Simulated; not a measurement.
A relaxed structure of Be. Space group P6₃/mmc (No. 194), hcp (Mg type). Method: r2SCAN (plane waves to 500 eV, PAW, scalar-relativistic).

```xyz
2
Lattice="2.2637 0.0000 0.0000 -1.1318 1.9604 0.0000 0.0000 0.0000 3.5639" Properties=species:S:1:pos:R:3 pbc="T T T"
Be     0.0000     1.3069     0.8910
Be     1.1318     0.6535     2.6729
```

```yaml
volume_per_atom: 7.91 Å³
density: 1.89 g/cm³
band_gap: zero (metallic)
Density of states at the Fermi level: about 0.037 states/eV/atom (0.05 eV Fermi–Dirac broadening, 23×23×13 k-mesh)
shortest_distances: Be–Be 2.21 Å
k-mesh: 23×23×13
```

No spin polarisation in the result.

The run could not lose the symmetry of its start.

It was reached from a disturbed copy of a Im-3m (No. 229) cell (bcc (W type)), against which it lies -0.10 eV/atom.
